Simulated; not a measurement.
ZnS (NiAs type, P6_3/mmc) under volume change, PBEsol (plane waves, PAW), shape and atoms relaxed at each volume.

| V (Å³/atom) | E − E(relaxed) (meV/atom) | P (GPa) | gap on the k-mesh (eV) |
|---|---|---|---|
| 14.564 | [?] | [?] | [?] |
| 15.045 | [?] | [?] | [?] |
| 15.525 | 4.7 | 3.22 | 0.25 |
| 16.005 | 0.0 | 0.01 | 0.28 |
| 16.485 | 4.2 | -2.72 | 0.31 |
| 16.965 | 15.9 | -5.03 | 0.33 |
| 17.445 | 34.0 | -6.99 | 0.34 |

Task: Some entries are withheld; supply them.

Result: 
- 14.564, E − E(relaxed) (meV/atom): 47.5
- 14.564, P (GPa): 11.50
- 14.564, gap on the k-mesh (eV): 0.16
- 15.045, E − E(relaxed) (meV/atom): 19.9
- 15.045, P (GPa): 7.02
- 15.045, gap on the k-mesh (eV): 0.21

Task: What does a third-order Birch–Murnaghan fit give for V₀, B₀ and B′?

Result: V₀ = 16.01 Å³/atom, B₀ = 98.5 GPa, B′ = 4.5.

The start of the workflow was typed in or built on a structure type; neither database checked (COD, Materials Project) lists it. It is not the phase usual at ambient conditions (space group No. 186, 216). Symmetry was held in the PBEsol relaxation; phonons on a q-mesh show weakly imaginary modes.

Potentials: the later of the program's two PAW sets.
